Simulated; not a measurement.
Task: GeF$_{4}$ in space group I-43m (No. 217; Ge on 2a, F on 8c) is relaxed with plane-wave PAW r²SCAN. What lattice parameters of the conventional cell result?

Result: a = 5.391 Å.

Task: Give the free coordinates with the occupied sites.

Result: In one choice of origin and axes:

```csv
atom,site,symmetry,x,y,z
Ge,2a,-43m,0.0000,0.0000,0.0000
F,8c,.3m,0.1811,0.1811,0.1811
```

Task: Is it a metal or does it have a gap at this level?

Result: A gap of 6.50 eV, indirect.

The workflow started from a Materials Project entry (that database holds measured and hypothetical structures alike); the Crystallography Open Database files this formula in space group No. 217, but the cells were not matched. Whether it is the stable phase at ambient conditions was not checked. The r²SCAN relaxation kept the symmetry of its start; its stability against distortions is not shown here. A crystal of weakly bound molecules computed without a dispersion correction: the cell and the soft elastic constants depend strongly on that. Spin–orbit coupling is left out wherever it is not named.

Potentials: the later of the program's two PAW sets.
